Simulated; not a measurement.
With r²SCAN (plane waves, PAW), MgRh in the CsCl type structure (Pm-3m) relaxes to a = 3.091 Å. Its formation energy from the elements is -0.47 eV/atom, with no fitted shifts.

Electronic character: metallic (no gap).

The first step of the workflow began from a Materials Project structure, measured or hypothetical; the Crystallography Open Database files this formula in space group No. 221, but the cells were not matched. Its standing as an ambient phase is unchecked. The r²SCAN relaxation kept the symmetry of its start; its stability against distortions is not shown here. The run is not spin-polarised. The references are the lowest solids computed at this level, not always the standard phases. Scalar-relativistic: spin–orbit coupling is off unless named, which matters more the heavier the elements.

Potentials: the later of the program's two PAW sets.
